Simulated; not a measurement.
# K2PtCl4, first-principles data

K₂PtCl₄:
```yaml
crystal:
  lattice:
    - [6.95707, 0.00000, 0.00000]
    - [0.00000, 6.95707, 0.00000]
    - [0.00000, 0.00000, 4.13036]
  atoms:
    - { symbol: K, position: [0.00000, 0.50000, 0.50000] }
    - { symbol: K, position: [0.50000, 0.00000, 0.50000] }
    - { symbol: Pt, position: [0.00000, 0.00000, 0.00000] }
    - { symbol: Cl, position: [0.23330, 0.76670, 0.00000] }
    - { symbol: Cl, position: [0.76670, 0.23330, 0.00000] }
    - { symbol: Cl, position: [0.23330, 0.23330, 0.00000] }
    - { symbol: Cl, position: [0.76670, 0.76670, 0.00000] }
```

Space group P4/mmm (No. 123); conventional cell a = 6.957 Å, b = 6.957 Å, c = 4.130 Å, α = 90.00°, β = 90.00°, γ = 90.00°.

Method: plane-wave PAW PBEsol. Structure relaxed to zero pressure with the same functional. Other levels are named where they apply.

### Cell and energy

- Volume per atom = 28.56 Å³
- Density = 3.45 g/cm³
- Formation energy from the elements (no fitted shifts) = -1.33 eV/atom

### Electronic structure

* **Band gap**: 1.85 eV (smallest direct gap 1.88 eV)
* **Valence-band maximum**: at X
* **Conduction-band minimum**: at M
* **Electron effective mass**: 0.61, 0.61, 5.6 mₑ (principal values)
* **Electron effective mass with spin–orbit coupling**: 0.64, 0.64, 5.9 mₑ (principal values)
* **Hole effective mass**: 3.1, 4.5, 11 mₑ (principal values)
* **Hole effective mass with spin–orbit coupling**: 3.2 mₑ (isotropic)
* **HSE06 gap on the PBEsol cell**: 3.46 eV
* **Gap with spin–orbit coupling**: 1.61 eV

### Mechanics

Bulk modulus (Birch–Murnaghan fit): 14.0 GPa
Pressure derivative B′: 5.6

The first step of the workflow began from a Materials Project structure, measured or hypothetical; the Crystallography Open Database files this formula in space group No. 123, but the cells were not matched. Whether it is the stable phase at ambient conditions was not checked. Symmetry was held in the PBEsol relaxation; its stability against distortions is not shown here. The run is not spin-polarised. The references are the lowest solids computed at this level, not always the standard phases (solids in place of the gases). Spin–orbit coupling is left out wherever it is not named.

Potentials: the later of the program's two PAW sets.
